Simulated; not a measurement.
## Trial structures of SeO₂

SeO₂ was placed in 9 structures, taken from a database of computed structures, borrowed from other compounds or built from prototypes, and relaxed with PBEsol and then r2SCAN+rVV10, symmetry kept. Energies are static, from a final single point; gaps are the least over its mesh and special points. Computed values for non-magnetic cells; some structures come from databases, others from prototypes and may be hypothetical.

```json
{"start": "MgH2 type (No. 136)", "ends in": "P4_2/mnm", "volume (Å³/atom)": "11.71", "energy, r2SCAN+rVV10 (meV/atom)": "485", "gap, r2SCAN+rVV10 (eV)": "metal", "shaken (PBEsol)": "falls 307 meV"}
{"start": "MgF2 type (No. 58)", "ends in": "P4_2/mnm", "volume (Å³/atom)": "11.71", "energy, r2SCAN+rVV10 (meV/atom)": "485", "gap, r2SCAN+rVV10 (eV)": "metal", "shaken (PBEsol)": "falls 327 meV"}
{"start": "MoS2 type (No. 160)", "ends in": "R3m", "volume (Å³/atom)": "12.48", "energy, r2SCAN+rVV10 (meV/atom)": "1038", "gap, r2SCAN+rVV10 (eV)": "1.16", "shaken (PBEsol)": "falls 798 meV"}
{"start": "MoS2 type (No. 187)", "ends in": "P-6m2", "volume (Å³/atom)": "14.29", "energy, r2SCAN+rVV10 (meV/atom)": "1065", "gap, r2SCAN+rVV10 (eV)": "1.31", "shaken (PBEsol)": "falls 815 meV"}
{"start": "CaF2 type (No. 225)", "ends in": "Fm-3m", "volume (Å³/atom)": "10.63", "energy, r2SCAN+rVV10 (meV/atom)": "778", "gap, r2SCAN+rVV10 (eV)": "0.68", "shaken (PBEsol)": "not tested"}
{"start": "TiS2 type (No. 12)", "ends in": "C2/m", "volume (Å³/atom)": "15.07", "energy, r2SCAN+rVV10 (meV/atom)": "242", "gap, r2SCAN+rVV10 (eV)": "1.62", "shaken (PBEsol)": "falls 177 meV"}
{"start": "ZrS2 type (No. 164)", "ends in": "P-3m1", "volume (Å³/atom)": "12.60", "energy, r2SCAN+rVV10 (meV/atom)": "681", "gap, r2SCAN+rVV10 (eV)": "metal", "shaken (PBEsol)": "not tested"}
{"start": "CrSi2 type (No. 139)", "ends in": "I4/mmm", "volume (Å³/atom)": "10.74", "energy, r2SCAN+rVV10 (meV/atom)": "1427", "gap, r2SCAN+rVV10 (eV)": "metal", "shaken (PBEsol)": "not tested"}
{"start": "database cell Pmc2_1 (12 atoms)", "ends in": "Pmc2_1", "volume (Å³/atom)": "13.91", "energy, r2SCAN+rVV10 (meV/atom)": "0", "gap, r2SCAN+rVV10 (eV)": "4.16", "shaken (PBEsol)": "distorts, same energy"}
```
Energies count from the lowest cell; the last column tells what a randomly displaced small cell does when relaxed without symmetry, which tests only the distortions that fit it.

Of the symmetric cells the lowest is the one started from database cell Pmc2_1 (12 atoms), which ends in Pmc2_1 (No. 26), 242 meV an atom below the next (TiS2 type (No. 12)). With PBEsol some shaken cells land within 15 meV an atom of the lowest symmetric one. Other structures, not tried here, could lie lower.

The start from MgF2 type (No. 58) relaxes into the same structure as MgH2 type (No. 136). The falls are PBEsol's, in meV an atom on the shaken cell's own mesh; a cell that falls isn't a minimum, and its place in the table may change once it distorts.

The cells in order of energy (the first three):
- database cell Pmc2_1 (12 atoms): Pmc2_1, 13.91 Å³ an atom. Se has 3 O at 1.63–1.81 Å; Se has 3 O at 1.63–1.80 Å; O has 1 Se at 1.63 Å; O has 2 Se at 1.80–1.81 Å.
- TiS2 type (No. 12): C2/m, 15.07 Å³ an atom. Around Se lie 3 O at 1.61–1.87 Å; around O lie 2 Se at 1.87 Å; around O lie 1 Se at 1.61 Å.
- MgH2 type (No. 136): P4_2/mnm, 11.71 Å³ an atom. Se is surrounded by 6 O at 2.02–2.05 Å; O is surrounded by 3 Se at 2.02–2.05 Å.

The lowest symmetric cell:
```
Se O
1.0
     5.08178    0.00000    0.00000
     0.00000    4.48746    0.00000
     0.00000    0.00000    7.32121
Se O
4 8
Direct
  0.50000 0.74566 0.00146
  0.00000 0.87365 0.38035
  0.50000 0.25434 0.50146
  0.00000 0.12635 0.88035
  0.00000 0.26825 0.67528
  0.25061 0.14936 0.33736
  0.25061 0.85064 0.83736
  0.50000 0.60946 0.45799
  0.50000 0.39054 0.95799
  0.74939 0.14936 0.33736
  0.00000 0.73175 0.17528
  0.74939 0.85064 0.83736
```

Spin-orbit coupling is left out.

Wall times with 3 to 12 atoms in the input: r2SCAN+rVV10 single point (9 runs), 2.5 to 21 s each on 2 threads, plus one NVIDIA H100 GPU for one of the runs; r2SCAN+rVV10 relaxation (9 runs), 5.1 s to 2.4 min each on 2 threads, plus one NVIDIA H100 GPU for one of the runs; PBEsol relaxation (15 runs), 2.5 s to 18 min each on 2 threads, plus one NVIDIA H100 GPU for 7 of the runs. They ran on 2 threads of AMD EPYC 7R13 (Zen 3), plus one NVIDIA H100 GPU for 9 of the runs. This isn't a like-for-like benchmark. The hosts were shared with other jobs. The program was a development build.
